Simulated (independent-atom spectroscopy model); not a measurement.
Angle-resolved photoemission from 0.95 nm Nb₂O₅ on Si

Simulated: angle-resolved photoelectron peak ratio of a uniform film on a substrate, with effective attenuation lengths from TPP-2M inelastic mean free paths (nominal band gaps) corrected for elastic scattering by the single-scattering albedo, Dirac-Hartree-Slater cross sections, magic-angle geometry in the dipole approximation. Angles are from the surface normal. Film Nb₂O₅ (4.11 g/cm³) on Si (2.33 g/cm³), photon energy 9251.7 eV, peaks Nb 2p3/2 (film) and Si 1s (substrate).

Attenuation lengths: 9.54 nm for the film peak in the film, 10.2 nm for the substrate peak in the film and 12.1 nm in the substrate.

The ratio is R = R∞·[1 − exp(−d/(L_f cos θ))]/exp(−d/(L_s cos θ)), with L_f and L_s the first two lengths and R∞ = 0.7940 the ratio of the bulk signals, which holds the third.

```
emission angle (°)  film/substrate ratio
                 0                0.0826
                10                0.0839
                20                0.0882
                30                0.0960
                40                 0.109
                45                 0.119
                50                 0.132
                55                 0.149
```
